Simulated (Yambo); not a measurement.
Yambo run on a free-standing MoS2 monolayer (symmetry P-6m2, slab cell 16.1 Å high). The wavefunctions come from this Quantum ESPRESSO step (PBE, PseudoDojo standard norm-conserving files, scalar-relativistic):

```
&CONTROL
  calculation = 'nscf'
  pseudo_dir = './pseudo'
  outdir = './out'
/
&SYSTEM
  ibrav = 0
  nat = 3
  ntyp = 2
  ecutwfc = 80.0
  ecutrho = 320.0
  occupations = 'fixed'
  force_symmorphic = .true.
  nbnd = 96
  assume_isolated = '2D'
/
&ELECTRONS
  conv_thr = 3.0000000000000004e-09
  diago_full_acc = .true.
  diago_thr_init = 1e-08
/
ATOMIC_SPECIES
S 32.0600 S.upf
Mo 95.9500 Mo.upf
CELL_PARAMETERS angstrom
  3.154295696094   0.000000000000   0.000000000000
 -1.577147848047   2.731700203865   0.000000000000
  0.000000000000   0.000000000000  16.100000000000
ATOMIC_POSITIONS crystal
S   0.666666667000   0.333333333000  -0.097365047100
S   0.666666667000   0.333333333000   0.097365047100
Mo   0.000000000333   0.000000000000   0.000000000000
K_POINTS automatic
6 6 1 0 0 0
```

Yambo input:

```
rim_cut
gw0
dyson
el_el_corr
HF_and_locXC
ppa
em1d
rim_w
RandQpts= 1000000
RandGvec= 2 Ry
CUTGeo= "slab z"
EXXRLvcs= 80 Ry
VXCRLvcs= 320 Ry
Chimod= "HARTREE"
% BndsRnXp
 2 | 94 |
%
NGsBlkXp= 6 Ry
% LongDrXp
 1.0 | 1.0 | 0.0 |
%
RandGvecW= 1000 mRy
PPAPntXp= 27.2114 eV
% GbndRnge
 1 | 94 |
%
GTermKind= "BG"
DysSolver= "n"
ExtendOut
% QPkrange
 1 | 1 | 13 | 14 |
 4 | 4 | 13 | 14 |
 7 | 7 | 13 | 14 |
%
```

k points by index: 1 = Γ, 4 = M, 7 = K.

The o-*.qp file then holds:

```
#    K-point    Band    Eo [eV]    E [eV]    E-Eo [eV]    Vxc [eV]    Vnlxc [eV]    Sc|Eo [eV]    Sc|E [eV]    dSc/dw|Eo [eV]    Re(Z)    Im(Z)
#
    1    13    -0.080749    -0.222090    -0.141341    -15.30499    -16.34267    0.847105    0.896343    -9.465636    0.741905    -0.003203
    1    14    2.838050    3.528195    0.690144    -15.63180    -11.14932    -3.548159    -3.792334    -9.622859    0.738738    -0.003278
    4    13    -0.644568    -0.905487    -0.260919    -14.44147    -15.99896    1.207016    1.296575    -9.331685    0.744625    -0.003173
    4    14    2.346750    3.245020    0.898270    -18.64944    -13.63669    -3.783612    -4.114471    -10.01878    0.730881    -0.003315
    7    13    0.000000    -0.005631    -0.005631    -16.34414    -16.85728    0.505458    0.507504    -9.591427    0.739370    -0.003162
    7    14    1.777819    2.569725    0.791906    -17.63101    -13.43857    -3.115692    -3.400540    -9.784166    0.735517    -0.003275
```
(The two width columns are left out.) Convergence of these settings isn't established.

Spin-orbit coupling is not included.

Geometry relaxed with PBE+D3(BJ).
